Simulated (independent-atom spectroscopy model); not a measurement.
## Photoelectron survey of LiFePO₄

Material: LiFePO₄, density 3.732 g/cm³ (from a cell in the Crystallography Open Database). Simulated without chemical shifts from Dirac-Slater cross sections, dipole angular factors and TPP-2M paths; analyser transmission is flat. The TPP-2M gap parameter is set to 0, which shortens the paths if the solid is an insulator. The tabulated P 2p energy lies about 5 eV above that of elemental phosphorus, near the values of phosphates. Listed are full shells bound by more than 14 eV, with kinetic energy above 150 eV and area above 1 % of the strongest (a doublet is listed only if both partners pass the cuts on binding and kinetic energy, and then whole if its stronger partner passes 1 %); Auger lines and the 2s levels of N, O and F are left out, and shallow levels are bands in real solids.

Conditions: photon energy 1486.7 eV, 45° between source and analyser.

```
binding energy (eV)  assignment  relative intensity
               16.2        P 3s                 1.3
               52.7       Fe 3p                21.1
               91.3       Fe 3s                 8.5
              135.3     P 2p3/2                10.2
              136.2     P 2p1/2                 5.2
              189.3        P 2s                12.9
              532.0        O 1s               100.0
              706.8    Fe 2p3/2                84.2
              719.9    Fe 2p1/2                43.2
              844.6       Fe 2s                29.4
```

Q: How do the shares of the listed intensity compare with the atomic fractions?

A: Fe: 59.0 % of the intensity, 14.3 % of the atoms; O: 31.6 % of the intensity, 57.1 % of the atoms; P: 9.4 % of the intensity, 14.3 % of the atoms. Subshell cross sections and mean free paths differ from peak to peak. No peak is listed for Li (not excited, outside the range or under the cut).
